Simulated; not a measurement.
The computed numbers are results of HSE06, scalar-relativistic (no spin polarisation) in a plane-wave PAW code at 420 eV, Γ-centred 4×4×4 mesh, 0.05 eV Gaussian smearing; PAW files: the program's generated set soft_2.

A crystal of composition XTe2, relaxed at this level of theory, gives this pattern between 10° and 80°.

Cu Kα1 powder pattern (kinematic, no thermal factors).
```csv
2θ (°),relative intensity
20.46,51
33.71,100
39.76,29
48.42,18
53.09,13
60.30,38
64.38,10
70.89,12
74.67,10
```

**Question.** Which lattice and cell does the pattern come from?

**Answer.** Cubic, space group Fm-3m (No. 225), a = 7.514 Å, b = 7.514 Å, c = 7.514 Å, α = 90.00°, β = 90.00°, γ = 90.00°. The line positions fix the lattice at most, not the space group, and lines under 1 % of the strongest aren't listed; this is the group of the computed cell.

The calculation on XTe2, where X is one element, gave:

```yaml
Band_gap: 1.22 eV
Smallest_direct_gap: 1.22 eV
f_electrons_orthogonalised_atomic_orbitals: X 0.56
Bulk_modulus_Birch–Murnaghan: 62 GPa
Pressure_derivative_B0′: 4.1
```

Sites: X on 4a, Te on 8c.

**Question.** Which element is X?
A. Th
B. Pa
C. Ac
D. Ra

**Answer.** A. X is Th, so the compound is ThTe2.

The cell came from substitution into a structure type; whether the compound takes it is for experiment to say.

Spin–orbit coupling, which matters for such heavy elements, is left out. Pressures of hybrids are less tightly converged.

Time and hardware: 5 of the runs behind this (HSE06 single point; inputs of 3 atoms) took 18 s to 2.1 min of wall time each (median 19 s), on 4 threads (processor not recorded). The program was a development build.
